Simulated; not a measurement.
### Question
CdIn2O4 (spinel, Fd-3m) is relaxed with DFT-PBE with PAW potentials. What lattice parameters of the conventional cell result?

### Answer
a = 9.316 Å.

### Question
Give the free coordinates with the occupied sites.

### Answer
In one choice of origin and axes:

```
atom  site  symmetry       x       y       z
----  ----  --------  ------  ------  ------
Cd      8a      -43m  0.0000  0.0000  0.0000
In     16d      .-3m  0.6250  0.6250  0.6250
O      32e       .3m  0.3880  0.3880  0.3880
```

### Question
Is it a metal or does it have a gap at this level?

### Answer
A gap of 0.92 eV, indirect.

The cell was relaxed with PBE under the symmetry of its start. Spin–orbit coupling is left out wherever it is not named.

Potentials: the later of the program's two PAW sets.
